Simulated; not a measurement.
Relaxed polymorphs of PbS. Computed with r2SCAN (plane waves to 500 eV, PAW, scalar-relativistic). One row is withheld; estimate it from its structure type, its coordination and the trend of the others.

```
structure                                                                                  coordination  E − E(first row) (eV/atom)  V (Å³/atom)  gap (eV, no SOC)
----------------------------------------------------------  -------------------------------------------  --------------------------  -----------  ----------------
Fm-3m, cF8, rock salt type                                          Pb 6 (octahedral), S 6 (octahedral)                       0.000        26.65              0.69
P6₃/mmc, hP4                                                                                          –                       0.116        32.40              1.73
P6₃mc, hP4                                                                                            –                       0.078        27.70              0.81
P3m1, hP2                                                                                             –                       0.095        28.71              0.88
P-6m2, hP2, AFLOW prototype AB_hP2_187_d_a (B_h, as in WC)                                            –                        0.13        26.87              0.00
P6₃/mmc, hP4, NiAs type                                     Pb 6 (octahedral), S 6 (trigonal prismatic)                         ___          ___               ___
P6₃mc, hP8                                                                                            –                       0.133        31.92              1.59
P6₃mc, hP12                                                                                           –                       0.133        30.79              1.96
```

What belongs in the gaps?


- P6₃/mmc, hP4, NiAs type, E − E(first row) (eV/atom): 0.066
- P6₃/mmc, hP4, NiAs type, V (Å³/atom): 26.98
- P6₃/mmc, hP4, NiAs type, gap (eV, no SOC): 0.23

The withheld cell: P6₃/mmc (No. 194), hP4, NiAs type; a = b = 4.123 Å, c = 7.332 Å, α = β = 90.00°, γ = 120.00°; Pb 2a (0.000, 0.000, 0.000); S 2d (0.667, 0.333, 0.250). Coordination numbers (neighbours up to the widest gap in distance over summed covalent radii, below 1.35; n+m marks a second, longer set; metal–metal contacts left out).

Probably no minimum, since a slightly shaken restart fell lower: P6₃/mmc, hP4 (by 0.12 eV/atom, to rock salt); P6₃mc, hP8 (by 0.13 eV/atom, also to rock salt).  4 generated cells of layers, chains or molecules, poorly bound without dispersion, are left out. Each run could gain symmetry but not lose that of its start, so entries can be saddle points. From databases, or of a type measured for this composition: Fm-3m, cF8, rock salt type; the others are generated cells (placed on structure types, drawn at random, substituted or restacked) that were not matched to a known phase here. Static energies at zero pressure. No spin polarisation in the result. Spin-orbit coupling is missing; with elements this heavy it can move band edges by tenths of an eV or more. Gaps of cells over 8 atoms come from the SCF mesh and high-symmetry points alone.
